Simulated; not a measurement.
A starting guess for MgF₂:

```xyz
6
Lattice="4.6213 0.0000 0.0000 0.0000 4.6213 0.0000 0.0000 0.0000 3.0159" Properties=species:S:1:pos:R:3 pbc="T T T"
Mg     0.0000     0.0000     0.0000
Mg     2.3106     2.3106     1.5079
F      1.3993     1.3993     0.0000
F      0.9113     3.7100     1.5079
F      3.2220     3.2220     0.0000
F      3.7100     0.9113     1.5079
```

**Question.** What pressure and largest force component does PBEsol in a plane-wave PAW code find here?

**Answer.** 2.5 GPa and 0.01 eV/Å.

**Question.** Cell and atoms are relaxed under the start's symmetry. What changes?

**Answer.** The volume grows by 2.3 % and the energy changes by -2 meV/atom; space group P4_2/mnm. Structure at the end of this first relaxation, on a coarse k-mesh:
```xyz
6
Lattice="4.6386 0.0000 0.0000 0.0000 4.6386 0.0000 0.0000 0.0000 3.0618" Properties=species:S:1:pos:R:3 pbc="T T T"
Mg     0.0000     0.0000     0.0000
Mg     2.3193     2.3193     1.5309
F      1.4073     1.4073     0.0000
F      0.9120     3.7266     1.5309
F      3.2313     3.2313     0.0000
F      3.7266     0.9120     1.5309
```

The cell was relaxed with PBEsol under the symmetry of its start.

Potentials: the later of the program's two PAW sets.
